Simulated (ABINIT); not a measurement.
ABINIT input for N₂, PBE with JTH PAW datasets:

```
pp_dirpath "./pseudo"
pseudos "N.GGA_PBE-JTH.xml"

acell 3*1.0 angstrom
rprim
    4.167229981202     0.000000000000     0.000000000000
   -2.083614990601     3.608927027133     0.000000000000
    0.000000000000     0.000000000000     7.006000000000
ntypat 1
znucl 7
natom 4
typat 1 1 1 1
xred
    0.333333000000     0.666667000000     0.328930000000
    0.666666333333     0.333333666667     0.671070000000
    0.666666333333     0.333333666667     0.828930000000
    0.333333000000     0.666667000000     0.171070000000
tolsym 1e-5
chksymtnons 0
chkprim 0

ecut 25
pawecutdg 50
pawovlp 20
ngkpt 6 6 3
nshiftk 1
shiftk 0 0 0
nband 13
occopt 7
tsmear 0.001
diemac 8
tolvrs 1e-10
nstep 90

nucefg 2
quadmom 0.0204
nucfc 1
prtwf 0
prtden 0
prteig 0
prtebands 0
prtgsr 0
```

The cell comes from the Materials Project (a computed structure). It is N2 in P6₃/mmc; whether this form has been observed was not checked. Stability against distortions was not tested. Forces on the atoms reach 0.37 eV/Å at this level.

Each row changes or adds one setting. The quadmom values are sizes without sign and don't touch the SCF cycle. The limit is 90 steps.  

| setting typed | SCF steps | k-points | converged |
|---|---|---|---|
| as in the input | 11 | 14 | yes |
| diemac = 1 | 9 | 14 | yes |
| diemac = 1000 | 12 | 14 | yes |
| diemac = 2 | 10 | 14 | yes |
| diemix = 0.2 | 34 | 14 | yes |
| diemix = 0.4 | 16 | 14 | yes |
| iscf = 2 | 26 | 14 | yes |
| iscf = 3 | 17 | 14 | yes |
| kptopt = 3 | 11 | 108 | yes |
| nline = 2 | 16 | 14 | yes |
| nline = 8 | 12 | 14 | yes |

Fewest SCF steps among converged rows: 9 (diemac = 1); most steps: 34 (diemix = 0.2). Steps of different solvers differ in work.
